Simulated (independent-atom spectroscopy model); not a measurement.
Simulated: angle-resolved photoelectron peak ratio of a uniform film on a substrate, with effective attenuation lengths from TPP-2M inelastic mean free paths (nominal band gaps) corrected for elastic scattering by the single-scattering albedo, Dirac-Hartree-Slater cross sections, magic-angle geometry in the dipole approximation. Angles are from the surface normal. Film HfO₂ (9.2 g/cm³) on InP (4.81 g/cm³), photon energy 1486.7 eV, peaks Hf 4d5/2 (film) and In 3d5/2 (substrate).

Attenuation lengths: 1.69 nm for the film peak in the film, 1.44 nm for the substrate peak in the film and 1.98 nm in the substrate.

Task: The model is R = R∞·[1 − exp(−d/(L_f cos θ))]/exp(−d/(L_s cos θ)), with L_f and L_s the lengths of the film and substrate peaks in the film, and R∞ = 0.7663 the ratio of the two bulk signals. How thick is the film?

```csv
emission angle (°),film/substrate ratio
0,1.27
10,1.31
20,1.42
30,1.63
40,2.04
45,2.38
50,2.89
55,3.70
```

Result: d = 1.5 nm. At normal emission 1 − exp(−d/L_f) = 0.587 and exp(−d/L_s) = 0.353, which gives R ≈ 1.27.
